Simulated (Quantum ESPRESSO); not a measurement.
## K3ScF6 (Fm-3m) under strain

```xyz
10
Lattice="0.0000 4.4766 4.4766 4.4766 0.0000 4.4766 4.4766 4.4766 0.0000" Properties=species:S:1:pos:R:3 pbc="T T T"
K      6.7150     6.7150     6.7150
K      2.2383     2.2383     2.2383
K      4.4766     4.4766     4.4766
Sc     0.0000     0.0000     0.0000
F      2.0126     4.4766     4.4766
F      6.9407     4.4766     4.4766
F      4.4766     2.0126     4.4766
F      4.4766     6.9407     4.4766
F      4.4766     4.4766     2.0126
F      4.4766     4.4766     6.9407
```
The cell was made here from a computed Materials Project entry: atoms relaxed in the unchanged cell (PBE without dispersion, pw.x of a modified build of Quantum ESPRESSO, symmetry kept). The parent is K3ScF6 in Fm-3m; whether this form has been observed was not checked. Stability against distortions was not tested. The run has no spin polarisation.

The last row's change in full: strained by +2 % along the cube axis and by -1 % across it, atoms relaxed (PBE, pw.x of Quantum ESPRESSO); the other rows go along the same path.

Method: field gradients by the PAW reconstruction of the field gradient on a scalar-relativistic PBE ground state (Quantum ESPRESSO, JTH datasets), 22.5 Ha, k-mesh 5×5×5 through Γ. Values are those of the named site's first atom. Cores are frozen. Against all-electron runs on small test molecules, this scheme's |Vzz| missed by +10 % on K, −11 % on Sc, −6 to +4 % (−29 % in KF) on F.

Unchanged cell: Vzz K2 (a.u.) = 0.000, Vzz Sc (a.u.) = 0.000, Vzz F1 (a.u.) = 0.088, Vzz F2 (a.u.) = 0.088.

How do these values move along the path (axial strain (%): -2, +2)?


```
axial strain (%)  Vzz K2 (a.u.)  Vzz Sc (a.u.)  Vzz F1 (a.u.)  Vzz F2 (a.u.)
----------------  -------------  -------------  -------------  -------------
-2                       -0.159         -0.146          0.106          0.046
0                         0.000          0.000          0.088          0.088
+2                        0.151          0.134          0.068          0.122
```

As single numbers, gradients under 0.02 a.u. lie near what cutoff and mesh leave (some 0.003 a.u. in our sweeps); these rows share cutoff and mesh counts, so their differences are steadier.
